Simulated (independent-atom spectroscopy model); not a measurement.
Photoelectron survey of KVF₃

Material: KVF₃, density 3.464 g/cm³ (from a cell in the Crystallography Open Database). Peak areas are calculated for a homogeneous solid (computed cross sections, dipole angular factors, TPP-2M paths, tabulated binding energies of the elements, no chemical shifts). The TPP-2M gap parameter is set to 0, which shortens the paths if the solid is an insulator. Listed are full shells bound by more than 14 eV, with kinetic energy above 150 eV and area above 1 % of the strongest (a doublet is listed only if both partners pass the cuts on binding and kinetic energy, and then whole if its stronger partner passes 1 %); Auger lines and the 2s levels of N, O and F are left out, and shallow levels are bands in real solids.

Input settings:

```yaml
task: "xps"
elements: ["K", "V", "F"]
counts: [1, 1, 3]
density: 3.464   # g/cm^3
photon_energy: 1486.7   # eV
source_analyser_angle: 90   # deg
valence_electrons: 27
tpp_gap_parameter: 0.0   # eV
```

Conditions: photon energy 1486.7 eV, 90° between source and analyser.

Peaks as binding energy (eV) (assignment, relative intensity): 18.3 (K 3p, 3.8), 34.8 (K 3s, 3.4), 37.2 (V 3p, 10.5), 66.3 (V 3s, 6.3), 294.6 (K 2p3/2, 23.5), 297.3 (K 2p1/2, 12.0), 378.6 (K 2s, 22.3), 512.1 (V 2p3/2, 49.0), 519.8 (V 2p1/2, 25.1), 626.7 (V 2s, 28.7), 685.4 (F 1s, 100.0).
